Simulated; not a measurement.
TaS₂ (space group R3m)

```
CELL_PARAMETERS angstrom
      1.65023     0.95276     5.95817
     -1.65023     0.95276     5.95817
      0.00000    -1.90552     5.95817
ATOMIC_POSITIONS crystal
  Ta 0.16666 0.16666 0.16666
  S  0.58783 0.58783 0.58783
  S  0.41250 0.41250 0.41250
```

The slice is a (0001) plane (indices of the conventional cell) through the point (0.412, 0.412, 0.412) (fractional), spanned by u = [1 0 -1] and v = [-1 2 -1] in vectors of this cell: u (3.30 Å) and v (5.72 Å, at 90° to u). It covers one period; positions are fractions (u, v).

Calculation: PBE-D3(BJ) (plane waves to 420 eV, PAW, scalar-relativistic). k mesh 16×16×16. Inside the PAW spheres the values are not all-electron values, and peaks at nuclei hang on which shells count as valence. Spin-orbit coupling is left out, though Ta is heavy. TaS2 is run without spin polarisation. TaS2 was relaxed with its symmetry unable to fall. This structure of TaS2 comes from the Materials Project and wasn't matched to a measured cell, so whether it has been observed is unchecked; the measured ambient cells at hand have space group No. 164 or 166 or 194.

**Question.** Predict the map of the valence electron density on the slice.

**Answer.** 
| v \ u | 0.00 | 0.12 | 0.25 | 0.38 | 0.50 | 0.62 | 0.75 | 0.88 |
|---|---|---|---|---|---|---|---|---|
| 0.93 | 0.0 | 0.1 | -0.2 | -0.6 | -0.8 | -0.6 | -0.2 | 0.1 |
| 0.86 | -0.1 | -0.2 | -0.4 | -0.7 | -0.9 | -0.7 | -0.4 | -0.2 |
| 0.79 | -0.6 | -0.7 | -0.8 | -0.8 | -0.8 | -0.8 | -0.8 | -0.7 |
| 0.71 | -1.1 | -1.0 | -0.8 | -0.6 | -0.5 | -0.6 | -0.8 | -1.0 |
| 0.64 | -1.2 | -1.0 | -0.5 | -0.2 | -0.1 | -0.2 | -0.5 | -1.0 |
| 0.57 | -1.0 | -0.7 | -0.2 | 0.0 | 0.0 | 0.0 | -0.2 | -0.7 |
| 0.50 | -0.9 | -0.6 | -0.1 | 0.0 | -3.0 | 0.0 | -0.1 | -0.6 |
| 0.43 | -0.8 | -0.6 | -0.2 | 0.1 | 0.0 | 0.1 | -0.2 | -0.6 |
| 0.36 | -0.9 | -0.7 | -0.4 | -0.2 | -0.1 | -0.2 | -0.4 | -0.7 |
| 0.29 | -0.8 | -0.8 | -0.8 | -0.7 | -0.6 | -0.7 | -0.8 | -0.8 |
| 0.21 | -0.5 | -0.6 | -0.8 | -1.0 | -1.1 | -1.0 | -0.8 | -0.6 |
| 0.14 | -0.1 | -0.2 | -0.5 | -1.0 | -1.2 | -1.0 | -0.5 | -0.2 |
| 0.07 | 0.0 | 0.0 | -0.2 | -0.7 | -1.0 | -0.7 | -0.2 | 0.0 |
| 0.00 | -3.0 | 0.0 | -0.1 | -0.6 | -0.9 | -0.6 | -0.1 | 0.0 |

Values: log₁₀ of the valence density in e/Å³. The scale is logarithmic, as a density can span decades between atoms and voids; values under 0.001 e/Å³ are set to 0.001. The two points at -3.0 lie on S nuclei, where the PAW run's valence field dips slightly below zero: they are an artefact of that field, not voids in the true density.
